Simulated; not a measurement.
An unnamed-code run. Input:

Unnamed-code input:
```yaml
crystal:
  lattice:
    - [3.591775, -2.516905, 0.0]
    - [3.591775, 2.516905, 0.0]
    - [0.0, 0.0, 7.19005]
  atoms:
    - { symbol: Ba, position: [0.74677, 0.25323, 0.25] }
    - { symbol: Ba, position: [0.25323, 0.74677, 0.75] }
kpoints:
  mp_grid: { grid: [10, 10, 6] }
hamiltonian:
  xc: r2scan
  pseudopotentials: { kind: paw }
scf:
  occupations: { method: gaussian, width: 0.1 }
relax:
  f_tol: 0.01
  max_steps: 60
  cell: { stress_tol: 0.004 }
output: { eigenvalues: true }
```

Output (shortened):

```
Relaxation: its limit of steps is 60 (relax.max_steps)
Pseudopotentials: kind: paw
Pseudopotential: Ba, paw, valence charge 10
Functional definition: r2SCAN
Crystal: 2 atoms, lattice volume = 129.998 Å³
Basis set: ecut = 500 eV, 3259 PW (Γ), exchange–correlation on 128×128×216 points (64 copies of the dense FFT grid, shifted against one another)
Bands: 14, of which v1, the nominal top of the filled ones, is band 10 counted from 1 (9 counted from 0)
Symmetry: 8 space group operations
Space group: Cmcm (ITA 63), of the structure as read, at distance tolerance 5.1e-5 Å
k-points: 124 of 600
PAW frozen core: Ba, regenerated for the run's functional
Initial wavefunctions: pseudopotential atomic-orbital guess
Eigensolver: davidson
Functional: x = r2scan, c = r2scan; τ floored in thin density (d = 2e-4 eV/Å³)
all-band conjugate gradients solve this SCF's bands
SCF 1 converged in 7 iterations: F = -11928.924128 eV  dr2 = 5.79e-9
relax step   1: F+E_penalty+E_count = -11928.92412765 eV  Δ(F+E_penalty+E_count) = +0.000e0 eV  max|allowed force component| = 1.886e-2 eV/Å  Δτ_max = 0.0000 Å  P = +0.016 GPa  Ω = 129.998 Å³  (7 SCF iters, dr2 threshold 1.00e-7 eV, accepted)
density extrapolation: transplant  |δρ|_rms = 6.946e-3 e/Å³  SAD shift = 3.318e-3 e/Å³
Crystal: 2 atoms, lattice volume = 130.063 Å³
Initial density: handed on by an earlier stage of this run
Initial wavefunctions: those handed on with the density
SCF 2 converged in 5 iterations: F = -11928.924417 eV  dr2 = 1.64e-8
relax step   2: F+E_penalty+E_count = -11928.92441668 eV  Δ(F+E_penalty+E_count) = -2.890e-4 eV  max|allowed force component| = 1.040e-2 eV/Å  Δτ_max = 0.0075 Å  P = +0.011 GPa  Ω = 130.063 Å³  energy of the carried Pulay correction = -7.472e-7 eV  (5 SCF …
density extrapolation: transplant  |δρ|_rms = 6.944e-3 e/Å³  SAD shift = 4.982e-3 e/Å³
Crystal: 2 atoms, lattice volume = 130.221 Å³
Basis set: ecut = 500 eV, 3255 PW (Γ), exchange–correlation on 128×128×216 points (64 copies of the dense FFT grid, shifted against one another)
SCF 3 converged in 6 iterations: F = -11928.924630 eV  dr2 = 5.80e-9
relax step   3: F+E_penalty+E_count = -11928.92463040 eV  Δ(F+E_penalty+E_count) = -2.137e-4 eV  max|allowed force component| = 2.529e-3 eV/Å  Δτ_max = 0.0111 Å  P = +0.001 GPa  Ω = 130.221 Å³  energy of the carried Pulay correction = -2.553e-6 eV  (6 SCF …
density extrapolation: transplant  |δρ|_rms = 6.937e-3 e/Å³  SAD shift = 1.505e-3 e/Å³
Crystal: 2 atoms, lattice volume = 130.229 Å³
Basis set: ecut = 500 eV, 3263 PW (Γ), exchange–correlation on 128×128×216 points (64 copies of the dense FFT grid, shifted against one another)
SCF 4 converged in 6 iterations: F = -11928.924705 eV  dr2 = 1.11e-9
relax step   4: F+E_penalty+E_count = -11928.92470454 eV  Δ(F+E_penalty+E_count) = -7.415e-5 eV  max|allowed force component| = 2.264e-4 eV/Å  Δτ_max = 0.0021 Å  P =  0.000 GPa  Ω = 130.229 Å³  energy of the carried Pulay correction = -2.648e-6 eV  (6 SCF …
density extrapolation: transplant  |δρ|_rms = 6.937e-3 e/Å³  SAD shift = 1.915e-4 e/Å³
Crystal: 2 atoms, lattice volume = 130.226 Å³
Basis set: ecut = 500 eV, 3267 PW (Γ), exchange–correlation on 128×128×216 points (64 copies of the dense FFT grid, shifted against one another)
SCF 5 converged in 8 iterations: F = -11928.924706 eV  dr2 = 1.57e-11
relax step   5: F+E_penalty+E_count = -11928.92470647 eV  Δ(F+E_penalty+E_count) = -1.932e-6 eV  max|allowed force component| = 1.434e-5 eV/Å  Δτ_max = 0.0002 Å  P =  0.000 GPa  Ω = 130.226 Å³  energy of the carried Pulay correction = -2.612e-6 eV  (8 SCF …
Crystal: 2 atoms, lattice volume = 130.226 Å³
Initial wavefunctions: pseudopotential atomic-orbital guess (no wavefunctions were taken with the density)
SCF 6 converged in 7 iterations: F = -11928.924710 eV  dr2 = 8.98e-14
relax step   6: F+E_penalty+E_count = -11928.92470972 eV  Δ(F+E_penalty+E_count) = -3.241e-6 eV  max|allowed force component| = 1.516e-5 eV/Å  Δτ_max = 0.0000 Å  P =  0.000 GPa  Ω = 130.226 Å³  stress off target by 1.38e-3 GPa  SCF on the basis re-selected at …
SCF converged after 7 iterations
Stability not checked: this state was not tested for a lower state beside it, because too few of the mixer's solves of this state at the end of the SCF gave a …
Free energy (F): -11928.924710 eV
Harris-Foulkes:  -11928.924710 eV  (|F-HF|=1.82e-12)
Internal energy: -11928.913095 eV  (E = F + TS)
E sigma→0 (E₀):  -11928.918902 eV
Entropy (-TS):   -0.011615 eV (-5.807 meV/atom)
Fermi energy:    5.653278 eV
--- Per-component energies (eV) ---
  E_band       = -185.848225
  E_kinetic    = 332.233333
  E_local      = -767.752103  (includes V_loc(G=0)·N_el)
  E_nonlocal   = 111.596571
  E_hartree    = 241.762310
  E_xc         = -309.874901
  E_vxc        = -289.239173  (∫ρ·V_xc dr)
  E_paw        = -10503.158853  (= ΣΔE_a)
  E_vpaw       = -70.594933  (= ΣTr[D̂ρ^β])
  E_aug_tail   = -0.000002  (compensation charges beyond the density's cutoff)
  E_vtau       = 14.383460  (kinetic-family band-sum trace: ∫τ·v_τ [+ j·A + Jᵃ·Aᵃ] dr)
  E_ewald      = -1033.860282
  E_core_change = 0.140832  (= ΣΔE_core)
  E_smearing   = -0.011615  (= −TS)
  E_closure    =  0.000000  (closes the sum)
  Σ components = -11928.924710   (vs F -11928.924710, Δ=0.00e0)
--- Forces (eV/Å), atoms counted from 1 ---
  atom   1  Ba     0.00000000    -0.00001516     0.00000000
  atom   2  Ba     0.00000000     0.00001516     0.00000000
  max |Σ_I F_I| component: 0.00e0 eV/Å
--- Stress (GPa, compression-positive) ---
       -0.000687       0.000000       0.000000
        0.000000       0.001383       0.000000
        0.000000       0.000000      -0.000730
  P = ⅓ Tr σ =  0.0000 GPa ( 0.000 kbar)
  The stress holds the Pulay correction. Without it, at fixed plane waves, as pw.x and ABINIT print it: P = -0.0019 GPa
  The stress includes an estimate of the error left by incomplete SCF convergence (largest component 0.0000 GPa).
--- Band table (eV; the first three rows and the last of 124) ---
  k-point 0: bands = ["-24.2846", "-24.2442", "-9.2773", "-8.9842", "-8.8566", "-8.8528", "-8.8527", "-8.8513", "2.8165", "4.8169", "6.5440", "6.7500", "7.7472", "7.7703"]
  k-point 1: bands = ["-24.2819", "-24.2469", "-9.2506", "-8.9756", "-8.8832", "-8.8617", "-8.8563", "-8.8517", "2.9472", "4.7269", "6.6019", "6.6469", "7.6262", "7.6833"]
  k-point 2: bands = ["-24.2745", "-24.2543", "-9.1765", "-8.9646", "-8.9519", "-8.8862", "-8.8553", "-8.8526", "3.3158", "4.3871", "6.6210", "6.7703", "7.3440", "7.3444"]
  k-point 123: bands = ["-24.2287", "-24.2287", "-9.2141", "-9.2141", "-9.0669", "-9.0669", "-9.0011", "-9.0011", "5.4172", "5.4172", "5.7791", "5.7791", "7.6145", "7.6145"]
  band table: 14 of 14 bands, residual norms ≤ 1.0e-3 eV
--- Relaxed structure (5 steps of the walk, 5 accepted, 1 SCFs on fresh bases) ---
  F+E_penalty+E_count = -11928.92470972 eV   max|allowed force component| = 1.516e-5 eV/Å   (the final SCF, on the basis selected at the relaxed cell)
to start a new deck from the relaxed geometry:
  cell:  # Å, volume = 130.2260 Å³
    - [3.5755168403389557, -2.5371325239247473, 0.0]
    - [3.5755168403389557, 2.5371325239247473, 0.0]
    - [0.0, 0.0, 7.177706888753318]
  atoms:
    - { symbol: Ba, position: [0.7499974226388617, 0.25000257736113857, 0.25000000000000006] }
    - { symbol: Ba, position: [0.25000257736113857, 0.7499974226388617, 0.7500000000000001] }
```

Cost: around 3 core-minutes (rough) on shared cores.

Space group Fmmm (nearly bcc (W type)). The cell lies within 0.08 Å of space group Im-3m (bcc (W type)), so the small distortion is probably an artefact of the 10×10×6 k-mesh, which lacks the cubic symmetry, and no sign of a real orthorhombic phase. The cell was relaxed with r²SCAN under the symmetry of its start. Spin–orbit coupling is left out wherever it is not named.

Potentials: the later of the program's two PAW sets.

The unnamed code is a plane-wave DFT program.
